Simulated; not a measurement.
**How the vibrations of Ti3Ag change with volume**

The calculation used DFT LDA, scalar-relativistic, plane waves, PAW. Cutoff 420 eV, 10×10×10 k-points (Γ-centred), Fermi-Dirac smearing of 0.15 eV. No spin polarisation. Phonons by linear response, acoustic sum rule imposed.

Equilibrium structure at this level:
```cif
data_structure
_symmetry_space_group_name_H-M 'Pm-3m'
_symmetry_Int_Tables_number 221
_cell_length_a 3.9935
_cell_length_b 3.9935
_cell_length_c 3.9935
_cell_angle_alpha 90.000
_cell_angle_beta 90.000
_cell_angle_gamma 90.000
_cell_volume 63.69
loop_
_atom_site_label
_atom_site_type_symbol
_atom_site_symmetry_multiplicity
_atom_site_Wyckoff_symbol
_atom_site_fract_x
_atom_site_fract_y
_atom_site_fract_z
_atom_site_occupancy
Ti1 Ti 3 c 0.00000 0.50000 0.50000 1
Ag1 Ag 1 a 0.00000 0.00000 0.00000 1
```

In a metal, frequencies depend on the k mesh and the smearing, soft modes most.

Cells at 0.98 and 1.02 times the equilibrium volume were relaxed in shape and atoms as far as symmetry leaves them free; γ = −d ln ν / d ln V, modes matched by rank.

Problem. Give the optical frequencies at Γ (cm⁻¹) at the three volumes and the mode Grüneisen parameters.

Solution.
| 0.98 V | V | 1.02 V | γ | degeneracy |
| --- | --- | --- | --- | --- |
| 165 | 160 | 154 | 1.71 | 3 |
| 167 | 163 | 159 | 1.08 | 3 |
| 265 | 255 | 245 | 1.98 | 3 |

Problem. What pressures hold the two strained cells, and what bulk modulus follows?

Solution. 2.84 GPa at 0.98 V and -2.56 GPa at 1.02 V, so B = −dP/d ln V ≈ 135 GPa.

Cost: 6 runs of about 21 core-minutes in all, on Arm Neoverse V2 (shared hosts).